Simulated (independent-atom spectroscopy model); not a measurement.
Neutron scattering length density of CrCl₃

Material: CrCl₃, density 2.834 g/cm³ (from a DFT-relaxed cell). Calculated from tabulated bound coherent scattering lengths (real part) and cross sections, with absorption scaled as 1/v; nuclear scattering only.

Wavelength 0.5 Å.

- Scattering length density: 3.49 × 10⁻⁶ Å⁻²
- Critical q: 0.0132 Å⁻¹
- Absorption coefficient: 0.310 cm⁻¹
- Incoherent coefficient: 0.191 cm⁻¹
- N × coherent cross section (no crystal structure): 0.391 cm⁻¹
- 1/e length, absorption and incoherent: 19.9 mm
- X-ray scattering length density at Cu Kα (rₑNΣf₁, Henke): 23.1 × 10⁻⁶ Å⁻²
